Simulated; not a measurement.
An input:

Input:
```yaml
crystal:
  lattice:
    - [3.1537, 0.0, 0.0]
    - [0.0, 3.1537, 0.0]
    - [0.0, 0.0, 4.46]
  atoms:
    - { symbol: Si, position: [0.0, 0.0, 0.0] }
    - { symbol: C, position: [0.5, 0.0, 0.25] }
    - { symbol: Ge, position: [0.5, 0.5, 0.5] }
    - { symbol: C, position: [0.0, 0.5, 0.75] }
kpoints:
  mp_grid: { grid: [8, 8, 6] }
basis: { xc_grid: 2 }
hamiltonian:
  xc: pbe
  pseudopotentials: { paw: { folder: ./paw }, kind: paw }
scf:
  occupations: { method: gaussian, width: 0.05 }
relax:
  f_tol: 0.02
  max_steps: 150
  cell: {}
output: { eigenvalues: true }
```

Q: How many symmetry operations and irreducible k-points will the run report?

A: 8 operations, 60 of 384 k-points.

Q: With a cutoff of 420 eV, how many plane waves at Γ?

A: 855.

It took about 30 core-seconds (a rough figure) on shared server cores.

Space group P-4m2. The start of the workflow was typed in or built on a structure type; neither database checked (COD, Materials Project) lists it. Whether it is the stable phase at ambient conditions was not checked. The cell was relaxed with PBE under the symmetry of its start; its stability against distortions is not shown here.

Potentials: the earlier of the program's two PAW sets.

The program is a plane-wave DFT code.
